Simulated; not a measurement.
Here is the system:

TePt:
```xyz
4
Lattice="1.9972 -5.3795 0.0000 1.9972 5.3795 0.0000 0.0000 0.0000 3.9295" Properties=species:S:1:pos:R:3 pbc="T T T"
Te     1.9972    -1.5510     0.9824
Pt     1.9972    -4.2639     0.9824
Te     1.9972     1.5510     2.9471
Pt     1.9972     4.2639     2.9471
```

This is the PBE-relaxed structure.

Q: All from plane-wave PAW PBE, unless another level is named. Give the electronic character.

A: metallic (no gap).

Q: Predict the density of states at the Fermi level.

A: 0.57 states/eV per atom (mean over ±0.08 eV).

Q: Next, the formation energy from the elements (no fitted shifts)?

A: -0.12 eV/atom.

Space group Cmcm. The start of the workflow was typed in or built on a structure type; neither database checked (COD, Materials Project) lists it. COD files the formula under space group No. 166, 194. Its standing as an ambient phase is unchecked. The cell was relaxed with PBE under the symmetry of its start; whether a distortion lowers the energy is not shown. The run is not spin-polarised. The references are the lowest solids computed at this level, not always the standard phases. Scalar-relativistic: spin–orbit coupling is off unless named, which matters more the heavier the elements.

Potentials: the later of the program's two PAW sets.
